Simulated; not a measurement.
**Question.** Free-standing sheets of WS2, 1H layer and SnSe, square layer are relaxed with LDA in a plane-wave PAW code. Aligned at the vacuum level, what band offsets and what type of junction result?

**Answer.** WS2: VBM -5.95, CBM -3.96 eV; SnSe: VBM -4.26, CBM -3.69 eV. Valence offset 1.68 eV (SnSe higher), conduction offset 0.27 eV (WS2 lower): type II (staggered).

Natural alignment of Kohn–Sham levels: no interface dipole, strain or quasiparticle shift.

All cells were relaxed under the symmetry of their starts (and spin orders); stability against distortions was not tested throughout. Rows with no word on spin ran without spin polarisation. Spin–orbit coupling is left out wherever it is not named.

Potentials: the later of the program's two PAW sets.

Edges and masses are those of Kohn–Sham bands, whose gap is no quasiparticle gap.
